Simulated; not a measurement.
Input:

Input:
```yaml
crystal:
  lattice:
    - [1.5034, -5.6837, 0.0]
    - [1.5034, 5.6837, 0.0]
    - [0.0, 0.0, 2.978]
  atoms:
    - { symbol: Si, position: [0.0, 0.0, 0.0] }
    - { symbol: Mo, position: [0.35307, 0.64693, 0.5] }
    - { symbol: Mo, position: [0.64693, 0.35307, 0.5] }
    - { symbol: B, position: [0.20579, 0.79421, 0.0] }
    - { symbol: B, position: [0.79421, 0.20579, 0.0] }
kpoints:
  mp_grid: { grid: [8, 8, 8] }
basis: { xc_grid: 2 }
hamiltonian:
  xc: pbesol
  pseudopotentials: { kind: paw }
scf:
  occupations: { method: gaussian, width: 0.05 }
relax:
  f_tol: 0.02
  max_steps: 150
  cell: {}
output: { eigenvalues: true }
```

Output (shortened):

```
Pseudopotential: Si, paw, valence charge 4
Pseudopotential: Mo, paw, valence charge 14
Pseudopotential: B, paw, valence charge 3
Functional definition: PBEsol
Crystal: 5 atoms, lattice volume = 50.893 Å³
Basis set: ecut = 420 eV, 955 PW (Γ), exchange–correlation on 80×80×40 points (8 copies of the dense FFT grid, shifted against one another)
Bands: 24, of which v1, the nominal top of the filled ones, is band 19 counted from 1 (18 counted from 0)
Symmetry: 8 space group operations
Space group: Cmmm (ITA 65), of the structure as read, at distance tolerance 3.7e-5 Å
k-points: 105 of 512
SCF 1 converged in 6 iterations: F = -10723.313105 eV  dr2 = 5.54e-9
relax step   1: F+E_penalty+E_count = -10723.31310462 eV  Δ(F+E_penalty+E_count) = +0.000e0 eV  max|allowed force component| = 3.474e0 eV/Å  Δτ_max = 0.0000 Å  P = +18.899 GPa  Ω = 50.893 Å³  (6 SCF iters, dr2 threshold 1.00e-7 eV, accepted)
Crystal: 5 atoms, lattice volume = 52.284 Å³
Basis set: ecut = 420 eV, 1021 PW (Γ), exchange–correlation on 80×80×40 points (8 copies of the dense FFT grid, shifted against one another)
SCF 2 converged in 6 iterations: F = -10723.883934 eV  dr2 = 2.98e-8
relax step   2: F+E_penalty+E_count = -10723.88393444 eV  Δ(F+E_penalty+E_count) = -5.708e-1 eV  max|allowed force component| = 5.315e-1 eV/Å  Δτ_max = 0.1398 Å  P = +0.840 GPa  Ω = 52.284 Å³  energy of the carried Pulay correction = -9.812e-4 eV  (6 SCF …
Crystal: 5 atoms, lattice volume = 52.610 Å³
SCF 3 converged in 6 iterations: F = -10723.895940 eV  dr2 = 8.06e-10
relax step   3: F+E_penalty+E_count = -10723.89594010 eV  Δ(F+E_penalty+E_count) = -1.201e-2 eV  max|allowed force component| = 5.867e-2 eV/Å  Δτ_max = 0.0223 Å  P = -0.450 GPa  Ω = 52.610 Å³  energy of the carried Pulay correction = -1.207e-3 eV  (6 SCF …
Crystal: 5 atoms, lattice volume = 52.571 Å³
SCF 4 converged in 6 iterations: F = -10723.896784 eV  dr2 = 2.42e-11
relax step   4: F+E_penalty+E_count = -10723.89678427 eV  Δ(F+E_penalty+E_count) = -8.442e-4 eV  max|allowed force component| = 2.994e-2 eV/Å  Δτ_max = 0.0013 Å  P = -0.249 GPa  Ω = 52.571 Å³  energy of the carried Pulay correction = -1.180e-3 eV  (6 SCF …
Crystal: 5 atoms, lattice volume = 52.546 Å³
SCF 5 converged in 6 iterations: F = -10723.896893 eV  dr2 = 5.24e-12
relax step   5: F+E_penalty+E_count = -10723.89689344 eV  Δ(F+E_penalty+E_count) = -1.092e-4 eV  max|allowed force component| = 5.234e-4 eV/Å  Δτ_max = 0.0021 Å  P = -0.074 GPa  Ω = 52.546 Å³  energy of the carried Pulay correction = -1.163e-3 eV  (6 SCF …
Crystal: 5 atoms, lattice volume = 52.520 Å³
SCF 6 converged in 6 iterations: F = -10723.896934 eV  dr2 = 1.17e-12
relax step   6: F+E_penalty+E_count = -10723.89693380 eV  Δ(F+E_penalty+E_count) = -4.037e-5 eV  max|allowed force component| = 1.700e-3 eV/Å  Δτ_max = 0.0005 Å  P = +0.034 GPa  Ω = 52.520 Å³  energy of the carried Pulay correction = -1.145e-3 eV  (6 SCF …
Crystal: 5 atoms, lattice volume = 52.520 Å³
Basis set: ecut = 420 eV, 1021 PW (Γ), exchange–correlation on 80×80×48 points (8 copies of the dense FFT grid, shifted against one another)
SCF 7 converged in 8 iterations: F = -10723.898806 eV  dr2 = 1.72e-16
relax step   7: F+E_penalty+E_count = -10723.89880611 eV  Δ(F+E_penalty+E_count) = -1.872e-3 eV  max|allowed force component| = 1.715e-3 eV/Å  Δτ_max = 0.0000 Å  P = +0.068 GPa  Ω = 52.520 Å³  stress off target by 1.29e-1 GPa  SCF on the basis re-selected at …
Crystal: 5 atoms, lattice volume = 52.532 Å³
SCF 8 converged in 6 iterations: F = -10723.898806 eV  dr2 = 1.20e-13
relax step   8: F+E_penalty+E_count = -10723.89880575 eV  Δ(F+E_penalty+E_count) = +3.542e-7 eV  max|allowed force component| = 2.814e-4 eV/Å  Δτ_max = 0.0001 Å  P = +0.002 GPa  Ω = 52.532 Å³  energy of the carried Pulay correction = -7.986e-6 eV  (6 SCF …
Crystal: 5 atoms, lattice volume = 52.532 Å³
SCF 9 converged in 7 iterations: F = -10723.898813 eV  dr2 = 4.89e-16
relax step   9: F+E_penalty+E_count = -10723.89881274 eV  Δ(F+E_penalty+E_count) = -6.982e-6 eV  max|allowed force component| = 2.811e-4 eV/Å  Δτ_max = 0.0000 Å  P = +0.002 GPa  Ω = 52.532 Å³  stress off target by 1.01e-2 GPa  SCF on the basis re-selected at …
SCF converged after 7 iterations
Stability not checked: this state was not tested for a lower state beside it, because too few of the mixer's solves of this state at the end of the SCF gave a …
Free energy (F): -10723.898813 eV
Harris-Foulkes:  -10723.898813 eV  (|F-HF|=3.64e-12)
Internal energy: -10723.897116 eV  (E = F + TS)
E sigma→0 (E₀):  -10723.897964 eV
Entropy (-TS):   -0.001696 eV (-0.339 meV/atom)
Fermi energy:    18.781230 eV
--- Per-component energies (eV) ---
  E_band       = -66.412518
  E_kinetic    = 1034.338661
  E_local      = -1948.871068  (includes V_loc(G=0)·N_el)
  E_nonlocal   = 335.827262
  E_hartree    = 699.728285
  E_xc         = -489.815333
  E_vxc        = -588.461220  (∫ρ·V_xc dr)
  E_paw        = -6937.937555  (= ΣΔE_a)
  E_vpaw       = -298.702811  (= ΣTr[D̂ρ^β])
  E_aug_tail   = 0.000088  (compensation charges beyond the density's cutoff)
  E_ewald      = -3417.647038
  E_core_change = 0.479581  (= ΣΔE_core)
  E_smearing   = -0.001696  (= −TS)
  E_closure    = 0.000000  (closes the sum)
  Σ components = -10723.898813   (vs F -10723.898813, Δ=0.00e0)
--- Forces (eV/Å), atoms counted from 1 ---
  atom   1  Si     0.00000000     0.00000000     0.00000000
  atom   2  Mo     0.00000000    -0.00028115     0.00000000
  atom   3  Mo     0.00000000     0.00028115     0.00000000
  atom   4  B      0.00000000    -0.00027634     0.00000000
  atom   5  B      0.00000000     0.00027634     0.00000000
  max |Σ_I F_I| component: 0.0 eV/Å
--- Stress (GPa, compression-positive) ---
        0.001966       0.000000       0.000000
        0.000000      -0.005619       0.000000
        0.000000       0.000000       0.010134
  P = ⅓ Tr σ = 0.0022 GPa (0.022 kbar)
--- Band table (eV; the first three rows and the last of 105) ---
  k-point 0: bands = ["-42.2428", "-42.1704", "-16.7017", "-16.3818", "-16.2898", "-16.2661", "-16.1751", "-16.0789", "5.1859", "9.4804", "9.5994", "14.3372", "14.4715", "14.5108", "14.7469", "14.8750", "17.9710", "18.8683", "19.0978", "19.4273", "19.6053", …
  k-point 1: bands = ["-42.2387", "-42.1665", "-16.6932", "-16.4386", "-16.3410", "-16.2602", "-16.1701", "-16.0742", "5.4511", "9.4232", "9.7716", "13.9846", "14.3841", "14.6740", "14.8465", "15.0514", "17.8981", "18.4373", "18.7179", "18.8529", "18.8973", …
  k-point 2: bands = ["-42.2287", "-42.1571", "-16.6728", "-16.5734", "-16.4628", "-16.2458", "-16.1579", "-16.0629", "6.1674", "9.0620", "10.5725", "12.9831", "14.0243", "14.8916", "15.0124", "15.5514", "17.2314", "17.7931", "18.0090", "18.7555", "18.9026", …
  k-point 104: bands = ["-42.1972", "-42.1613", "-16.7291", "-16.6637", "-16.4480", "-16.2509", "-16.2443", "-16.1213", "7.4245", "9.1153", "11.6940", "12.2735", "13.3203", "13.9032", "14.6569", "14.8065", "16.8557", "17.2540", "17.3218", "20.3209", …
--- Relaxed structure (7 steps of the walk, 7 accepted, 2 SCFs on fresh bases) ---
  F+E_penalty+E_count = -10723.89881274 eV   max|allowed force component| = 2.811e-4 eV/Å   (the final SCF, on the basis selected at the relaxed cell)
  cell:  # Å, volume = 52.5319 Å³
    - [1.5248417303145008, -5.53144283629211, -5.003744715645266e-18]
    - [1.5248417303145008, 5.53144283629211, -5.003744715645272e-18]
    - [-9.9116348032404e-18, 0.0, 3.1140794287853013]
  atoms:
    - { symbol: Si, position: [0.0, 0.0, 0.0] }
    - { symbol: Mo, position: [0.3633466524063882, 0.6366533475936117, 0.49999999999999994] }
    - { symbol: Mo, position: [0.6366533475936117, 0.3633466524063882, 0.49999999999999994] }
    - { symbol: B, position: [0.20691519677625247, 0.7930848032237474, 0.0] }
    - { symbol: B, position: [0.7930848032237474, 0.20691519677625247, 0.0] }
```

Cost: very roughly 60 core-seconds on shared cores.

The start of the workflow was typed in or built on a structure type; neither database checked (COD, Materials Project) lists it. Whether it is the stable phase at ambient conditions was not checked. Symmetry was held in the PBEsol relaxation; its stability against distortions is not shown here. The run is not spin-polarised. Spin–orbit coupling is left out wherever it is not named.

Potentials: the later of the program's two PAW sets.

The program is a plane-wave DFT code.
